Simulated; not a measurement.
**LaSbAu: relaxation**

Launch command:

```bash
dft run input.yaml --threads 2 --pin off --max-ram 2560MiB --backend cpu --events-out ev --progress --plain --runs-dir out
```

The input file (plane waves):

```yaml
crystal:
  lattice:
    - [2.31733228, 4.00706249, -0.00367952]
    - [-4.63833107, 0.00211044, 0.00076752]
    - [-0.00276189, -0.01369036, 16.66333615]
  atoms:
    - { symbol: La, position: [0.95399, 0.93686, 0.002914] }
    - { symbol: La, position: [0.031947, 0.051838, 0.506187] }
    - { symbol: Sb, position: [0.772309, 0.347202, 0.117454] }
    - { symbol: Sb, position: [0.384811, 0.713672, 0.612585] }
    - { symbol: Sb, position: [0.629834, 0.291439, 0.399722] }
    - { symbol: Sb, position: [0.282619, 0.582588, 0.890734] }
    - { symbol: Au, position: [0.708237, 0.294795, 0.653012] }
    - { symbol: Au, position: [0.421541, 0.648626, 0.140645] }
    - { symbol: Au, position: [0.593158, 0.308619, 0.834459] }
    - { symbol: Au, position: [0.305214, 0.551992, 0.311612] }
    - { symbol: La, position: [0.985084, 0.976635, 0.243525] }
    - { symbol: La, position: [0.03228, 0.941232, 0.722377] }
kpoints:
  mp_grid: { grid: [5, 5, 1], shift: [0.5, 0.0, 0.0] }
magnetization:
  spin_polarized: false
scf:
  occupations: { method: methfessel_paxton, width: 0.2107 }
  lower_state_search: "off"
hamiltonian:
  pseudopotentials: { kind: paw }
  xc: pbesol
basis:
  ecutwfc: 420
  fft_grid_basis: typed
relax:
  max_steps: 80
  cell: { p_target: 0.0 }
output:
  forces: true
  stress: true
  eigenvalues: true
  populations: true
  elf: true
  write_potential: true
  volumetric_format: npy
  dos:
    e_range: [-12, 8]
    de: 0.05
    projected: { site_lists: { Au: [Au], La: [La], Sb: [Sb] } }
    method: { smearing: { sigma: 0.1, scheme: gaussian } }
  bader: false
checkpoint:
  read: saved_state
```

Origin of the cell: a known structure type with other elements, at an estimated volume, so it need not be a known compound.

The saved state is a converged single point of the same cell.

Steps («new basis» is an SCF on plane waves selected anew at the same cell):

| step | ΔF (meV/atom) | max force component (eV/Å) | P (GPa) | volume (Å³) | SCF iterations | step was |
| --- | --- | --- | --- | --- | --- | --- |
| 1 | 0.0 | 3.492 | 7.04 | 309.79 | 7 | accepted |
| 2 | -195.0 | 1.372 | 0.36 | 320.61 | 8 | accepted |
| 3 | -286.9 | 0.784 | 0.70 | 312.31 | 8 | accepted |
| 4 | -318.8 | 0.059 | -0.08 | 310.66 | 9 | accepted |
| 5 | -319.2 | 0.019 | 0.04 | 310.80 | 8 | accepted |
| 6 | -319.2 | 0.022 | 0.00 | 310.85 | 7 | accepted |
| 7 | -319.2 | 0.001 | -0.01 | 310.86 | 5 | accepted |
| 8 | -319.2 | 0.001 | -0.01 | 310.86 | 5 | new basis |

Step 1, with forces in eV/Å:

```xyz
12
Lattice="2.317 4.007 -0.004 -4.638 0.002 0.001 -0.003 -0.014 16.663" Properties=species:S:1:pos:R:3:forces:R:3 pbc="T T T" step=1
La   -2.135    3.825    0.046    0.197    0.741   -1.530
La   -0.168    0.121    8.435    0.423   -0.507   -0.852
Sb    0.179    3.094    1.955    0.410   -1.614   -0.541
Sb   -2.420    1.535   10.207    3.492   -1.635   -2.012
Sb    0.107    2.519    6.659    0.019    1.207   -1.134
Sb   -2.050    1.122   14.842   -1.630   -0.486   -0.161
Au    0.272    2.830   10.879   -2.199    1.165    0.513
Au   -2.032    1.689    2.343   -0.665   -0.859   -0.154
Au   -0.059    2.366   13.903    1.432    1.309   -0.139
Au   -1.854    1.220    5.192   -2.216    0.591    1.783
La   -2.248    3.946    4.055    2.269    0.618    0.862
La   -4.293    0.121   12.038   -1.532   -0.531    3.366
```

Step 2, with forces in eV/Å:

```xyz
12
Lattice="2.332 4.053 0.001 -4.688 0.015 0.021 -0.076 0.050 16.842" Properties=species:S:1:pos:R:3:forces:R:3 pbc="T T T" step=2
La   -2.160    3.914   -0.012    0.061    0.386   -0.593
La   -0.177    0.129    8.476    0.546   -0.264   -0.588
Sb    0.183    3.054    1.949    0.291   -0.941   -0.322
Sb   -2.382    1.553   10.252    0.772   -0.413   -0.318
Sb    0.066    2.640    6.677    0.028    0.731   -0.822
Sb   -2.201    1.196   14.990   -0.707    0.123   -0.376
Au    0.168    2.920   11.014   -0.570   -0.095    0.261
Au   -2.100    1.674    2.374   -0.357   -0.466    0.274
Au   -0.076    2.509   14.069    0.767    0.804   -0.019
Au   -1.992    1.285    5.344   -0.995    0.222    0.857
La   -2.200    4.070    4.191    0.787    0.320    0.274
La   -4.471    0.154   12.365   -0.623   -0.407    1.372
```

Step 3, with forces in eV/Å:

```xyz
12
Lattice="2.296 3.995 0.027 -4.626 0.019 -0.007 0.026 0.097 16.859" Properties=species:S:1:pos:R:3:forces:R:3 pbc="T T T" step=3
La   -2.152    3.964   -0.028    0.021    0.291   -0.319
La    0.015    0.114    8.414    0.347   -0.142   -0.328
Sb    0.149    2.854    1.876    0.154   -0.476   -0.217
Sb   -2.204    1.496   10.259    0.374   -0.179   -0.195
Sb    0.129    2.681    6.574    0.039    0.352   -0.420
Sb   -2.088    1.363   14.936   -0.398    0.020   -0.214
Au    0.205    2.826   11.037   -0.274   -0.081    0.068
Au   -2.139    1.532    2.497   -0.213   -0.291    0.161
Au    0.140    2.646   14.078    0.463    0.444    0.018
Au   -2.064    1.347    5.482   -0.605    0.159    0.497
La   -2.200    4.073    4.158    0.481    0.112    0.165
La   -4.379    0.135   12.467   -0.389   -0.207    0.784
```

Step 4, with forces in eV/Å:

```xyz
12
Lattice="2.326 4.025 -0.001 -4.657 0.003 0.000 0.000 -0.004 16.566" Properties=species:S:1:pos:R:3:forces:R:3 pbc="T T T" step=4
La   -2.174    4.066   -0.089    0.000   -0.004   -0.007
La    0.145    0.034    8.199    0.027   -0.010   -0.010
Sb    0.155    2.727    1.766    0.019   -0.033   -0.027
Sb   -2.183    1.378   10.053    0.047   -0.019   -0.059
Sb    0.158    2.713    6.348   -0.003    0.008    0.017
Sb   -2.171    1.372   14.619    0.001   -0.002    0.041
Au    0.154    2.715   10.814   -0.038    0.001    0.055
Au   -2.170    1.385    2.545   -0.003   -0.006    0.024
Au    0.159    2.706   13.835   -0.024    0.029   -0.020
Au   -2.163    1.370    5.556   -0.028    0.033   -0.001
La   -2.168    4.058    4.059   -0.019   -0.004   -0.033
La   -4.503    0.034   12.333    0.023    0.009    0.018
```

Step 5, with forces in eV/Å:

```xyz
12
Lattice="2.323 4.018 0.001 -4.646 0.000 0.000 -0.001 0.003 16.648" Properties=species:S:1:pos:R:3:forces:R:3 pbc="T T T" step=5
La   -2.166    4.051   -0.089    0.000    0.001   -0.002
La    0.156    0.035    8.234    0.001    0.000    0.002
Sb    0.156    2.712    1.767    0.003   -0.001    0.005
Sb   -2.166    1.376   10.090    0.001   -0.001    0.007
Sb    0.156    2.712    6.379    0.000    0.001   -0.007
Sb   -2.167    1.376   14.703    0.002    0.000   -0.003
Au    0.157    2.715   10.892    0.006    0.003   -0.011
Au   -2.167    1.373    2.567   -0.008    0.000   -0.011
Au    0.156    2.715   13.904    0.007    0.003    0.006
Au   -2.166    1.374    5.578   -0.010   -0.002    0.011
La   -2.169    4.047    4.073    0.018    0.004    0.002
La   -4.487    0.042   12.396   -0.019   -0.008    0.002
```

Step 6, with forces in eV/Å:

```xyz
12
Lattice="2.323 4.020 0.000 -4.647 0.001 0.000 0.000 0.000 16.636" Properties=species:S:1:pos:R:3:forces:R:3 pbc="T T T" step=6
La   -2.168    4.055   -0.090    0.000    0.000    0.000
La    0.157    0.034    8.228    0.000    0.000    0.000
Sb    0.156    2.713    1.766    0.001    0.000    0.000
Sb   -2.167    1.375   10.084   -0.001   -0.001   -0.001
Sb    0.156    2.713    6.373    0.001    0.000    0.000
Sb   -2.167    1.375   14.691   -0.001   -0.001    0.000
Au    0.157    2.714   10.880   -0.009   -0.004    0.001
Au   -2.168    1.374    2.563    0.008    0.002   -0.001
Au    0.157    2.714   13.894   -0.008   -0.004    0.000
Au   -2.168    1.374    5.576    0.008    0.002    0.000
La   -2.166    4.050    4.069   -0.021   -0.006    0.000
La   -4.493    0.038   12.387    0.022    0.012    0.000
```

Step 8, with forces in eV/Å:

```xyz
12
Lattice="2.324 4.020 0.000 -4.648 0.000 0.000 0.000 0.000 16.636" Properties=species:S:1:pos:R:3:forces:R:3 pbc="T T T" step=8
La   -2.167    4.054   -0.090    0.000    0.000    0.000
La    0.157    0.034    8.228    0.000    0.000    0.000
Sb    0.157    2.713    1.766    0.000   -0.001    0.000
Sb   -2.167    1.375   10.084    0.001    0.000    0.000
Sb    0.157    2.713    6.373    0.001    0.000    0.000
Sb   -2.167    1.375   14.691    0.000    0.000    0.000
Au    0.157    2.714   10.880   -0.001    0.000    0.000
Au   -2.167    1.374    2.563    0.000    0.000   -0.001
Au    0.157    2.714   13.894    0.000    0.000    0.000
Au   -2.167    1.374    5.576    0.000    0.000    0.001
La   -2.167    4.049    4.069    0.000    0.001    0.000
La   -4.491    0.039   12.387   -0.001    0.000    0.000
```

| Quantity | Value |
| --- | --- |
| Free energy lowered by | 319.2 meV/atom |
| Volume change | 0.35 % |
| Final pressure | -0.01 GPa |
| Relaxation steps listed | 8 |

Caveats: no spin-orbit coupling, though heavy elements are present; the k mesh is coarse if the cell is a metal; wide smearing.

The run took 3.2 min on 2 threads of Intel(R) Xeon(R) CPU @ 2.60GHz (Ice Lake) (shared host), peak memory 1 GiB, from a saved density.
